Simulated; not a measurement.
**r2SCAN + D4 volumes against measured ones**

Plane waves and PAW to 500 eV, scalar-relativistic (no spin–orbit coupling). k-meshes: ThGa2 8×8×6, ThPb3 6×6×6, ThS 8×8×8, ThSO 6×6×4. Gaussian smearing of 0.05 eV, spin: none. Each cell was relaxed to zero pressure and fitted.

```csv
compound,space group,measured volume (Å³/atom)
ThGa2,P6/mmm,22.17
ThPb3,Pm-3m,28.61
ThS,Fm-3m,22.93
ThSO,P4/nmm,17.62
```

Task: How far off is r2SCAN + D4?

Result: 
```
compound  computed V0 (Å³/atom)  error (%)  B0 (GPa)
   ThGa2                  21.95       -1.0       104
   ThPb3                  28.93       +1.1        65
     ThS                  23.24       +1.4       126
    ThSO                  17.71       +0.5       146
```

Over these 4 crystals the mean error is +0.5 % and the mean absolute one 1.0 %. The measured cells are mostly at room temperature, the calculation at zero kelvin without zero-point motion; part of the error can come from the PAW datasets, made for PBE, and from the spin–orbit coupling left out. Runs with a U, poor fits and states in doubt are left out.

Caveats: pairwise dispersion coefficients are little tested past Rn; the cell was built from a structure type's sites at the measured volume (ThGa2, ThS, ThSO).

Timing: 24 of the runs behind this (inputs of 2 to 6 atoms) needed 1.2 to 15 s of wall time each (median 4.9 s), on 4 to 8 threads of Arm Neoverse V1 or Arm Neoverse V2. Launch command of the longest: `dft run input.yaml --threads 8 --pin off --max-ram 12288MiB --backend cpu --events-out ev --progress --plain --runs-dir out`. The hosts were shared with other jobs. The program was a development build.
